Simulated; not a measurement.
CrN$_{2}$:
```xyz
6
Lattice="3.8547 0.0000 0.0000 0.0000 4.7438 0.0000 0.0000 0.0000 2.7386" Properties=species:S:1:pos:R:3 pbc="T T T"
Cr     1.9274     2.3719     1.3693
Cr     0.0000     0.0000     0.0000
N      2.4492     0.4254     1.3693
N      1.4056     4.3184     1.3693
N      0.5218     1.9465     0.0000
N      3.3329     2.7973     0.0000
```
The run is spin-polarised; directions of the spins, atom by atom: ↑ ↑ 0 0 0 0.

Relaxed with PBEsol. Special points in fractions of this cell's reciprocal vectors: Γ (0.000, 0.000, 0.000); X (0.500, 0.000, 0.000); S (0.500, 0.500, 0.000); Y (0.000, 0.500, 0.000); Z (0.000, 0.000, 0.500); U (0.500, 0.000, 0.500); R (0.500, 0.500, 0.500); T (0.000, 0.500, 0.500).

Problem. List the band energies nearest the Fermi level at these points for the unnamed program at the PBEsol level (PAW).

Solution. In eV from the Fermi level; about four levels below and three above (degenerate sets whole), none deeper than 8.9 eV; points with the same levels are listed once.

```
k                      below                          above
---  -----------------------  -----------------------------
Γ ↑  -0.74 -0.71 -0.50 -0.35                 3.36 5.22 5.30
X ↑  -1.00 -1.00 -0.44 -0.44            2.02 2.02 2.42 2.42
S ↑  -0.73 -0.73 -0.46 -0.46            0.28 0.28 1.76 1.76
Y ↑  -1.05 -1.05 -0.15 -0.15            0.27 0.27 3.06 3.06
Z ↑  -2.36 -2.36 -1.06 -1.06            0.43 0.43 0.88 0.88
U ↑  -1.46 -1.46 -0.73 -0.73            1.26 1.26 3.65 3.65
R ↑  -1.06 -1.06 -0.38 -0.38            1.08 1.08 3.49 3.49
T ↑  -1.14 -1.14 -0.12 -0.12            0.89 0.89 2.41 2.41
Γ ↓  -3.58 -3.13 -1.77 -1.72                 0.41 0.43 1.16
X ↓  -1.38 -1.38 -0.10 -0.10            0.69 0.69 1.87 1.87
S ↓  -4.94 -4.94 -0.22 -0.22  0.28 0.28 1.61 1.61 1.61 1.61
Y ↓  -2.46 -2.46 -1.58 -1.58            0.88 0.88 1.83 1.83
Z ↓  -1.96 -1.96 -1.55 -1.55            1.43 1.43 1.67 1.67
U ↓  -3.51 -3.51 -2.49 -2.49            0.47 0.47 1.96 1.96
R ↓  -2.72 -2.72 -1.27 -1.27            1.42 1.42 1.45 1.45
T ↓  -1.21 -1.21 -0.09 -0.09            0.84 0.84 1.34 1.34
```

Space group Pnnm. The workflow started from a Materials Project entry (that database holds measured and hypothetical structures alike); the Crystallography Open Database copy checked does not list it. Its standing as an ambient phase is unchecked. The cell was relaxed with PBEsol under the symmetry of its start; its stability against distortions is not shown here. The final state is ferromagnetic, chosen from 5 collinear starts compared on coarse meshes (ties went to the first, and starts can fall back to one state), not a proven ground state. No Hubbard U is applied.

Potentials: the later of the program's two PAW sets.
